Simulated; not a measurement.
A geometry of AlNi₃ away from equilibrium: step 10 of the relaxation of a randomly generated symmetric cell of AlNi3 (space group No. 10). Calculation: PBE (plane waves to 420 eV, PAW, scalar-relativistic). Γ-centred k-mesh 14×6×10 on the run's cell (coarser than for final values), Fermi–Dirac smearing 0.05 eV.

```xyz
4
Lattice="2.4565 0.0000 0.2375 0.0000 6.7131 0.0000 -0.7042 0.0000 3.6803" Properties=species:S:1:pos:R:3:forces:R:3 pbc="T T T" free_energy=-18053.289 pressure_GPa=8.7
Al    -0.3521     0.0000     1.8402    0.0000    0.0000    0.0000
Ni    -0.3521     4.4813     1.8402    0.0000   -0.0270    0.0000
Ni    -0.3521     2.2319     1.8402    0.0000    0.0270    0.0000
Ni     1.2283     0.0000     0.1187    0.0000    0.0000    0.0000
```

Positions in Å, forces in eV/Å, free energy of the cell in eV (comparable only within this code, potentials and settings). Largest force: 0.03 eV/Å, on Ni2, Ni3 (atoms numbered as listed); the geometry lies 0.07 eV/atom above the end of its relaxation.

Spin-polarised start, with parallel moments on Ni.

Spin state reached: ferromagnetic (net 0.33 μB/atom), from parallel starting moments; other spin orders were not run from this start.

The run could not lose the symmetry of its start: the end is stationary, and may be a saddle point rather than a minimum.

The end of the path is a generated cell of AlNi3: the first start was made by a random draw of sites in a space group, and the end was not matched to a known phase here, so it may be hypothetical. Known forms of AlNi3 include space group No. 221.
